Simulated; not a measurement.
Clean, relaxed (111) surface of Na2S, space group Fm-3m (No. 225) (top face towards +c; atoms held fixed, by place in the list: 1, 2, 3):

```yaml
crystal:
  lattice:
    - [4.59734, 0.00000, 0.00000]
    - [-2.29867, 3.98141, 0.00000]
    - [0.00000, 0.00000, 22.63057]
  atoms:
    - { symbol: Na, position: [0.00000, 0.00000, 0.37560] }
    - { symbol: S, position: [0.66667, 0.33333, 0.41707] }
    - { symbol: Na, position: [0.33333, 0.66667, 0.45853] }
    - { symbol: Na, position: [0.66667, 0.33333, 0.54095] }
    - { symbol: S, position: [0.33333, 0.66667, 0.58389] }
    - { symbol: Na, position: [0.00000, 0.00000, 0.62067] }
```

Method: DFT PBEsol, scalar-relativistic, plane waves, PAW. Settings: cutoff 420 eV, Γ-centred mesh 6×6×1 on the computed 6-atom cell, Gaussian smearing of 0.05 eV; no spin polarisation. The cell repeats along c with a dipole correction in the vacuum.

With the adsorbate the run is spin-polarised, so any moments that the slab's own atoms take up count into E_ads.

Cu (atom) is put at the top (Na) at (0.00, 0.00) site, one adsorbate per 18.3 Å², and relaxed. E_ads counts from the clean slab and the free adsorbate (spin-polarised where it has unpaired electrons); negative means bound. Heights count from the highest slab atom after relaxation. Bonded neighbours lie within 1.25 times the sum of covalent radii (1.35 for H) and, on that scale, within 12 % of the closest. With the adsorbate the cell is lengthened along c to keep the vacuum.

Q: How strongly does it bind, and where does its anchoring atom end?

A: -0.30 eV; at (0.00, 0.00), 1 bonded neighbour (Na).

Q: How high does its anchoring atom sit over the highest slab atom, and what is the shortest contact with the surface?

A: 3.03 Å; Cu–Na 3.03 Å.

Q: The clean slab's gap is 2.32 eV. What is it with the adsorbate?

A: None (metal or semimetal).

Each end is the local minimum or symmetric point that its start leads to. The slab is only 5.6 Å thick, so the energies aren't converged with thickness.

Wall times, where recorded: PBEsol cell relaxation (3 atoms), 8.1 s; PBEsol single point, 54 s; PBEsol relaxation (4 runs, 6 to 7 atoms), 12 s to 14 min each. They ran on one thread of Arm Neoverse V2 or Intel Xeon 6975P-C (Granite Rapids), where recorded. This isn't a like-for-like benchmark. Some hosts were shared, and the program was a development build.
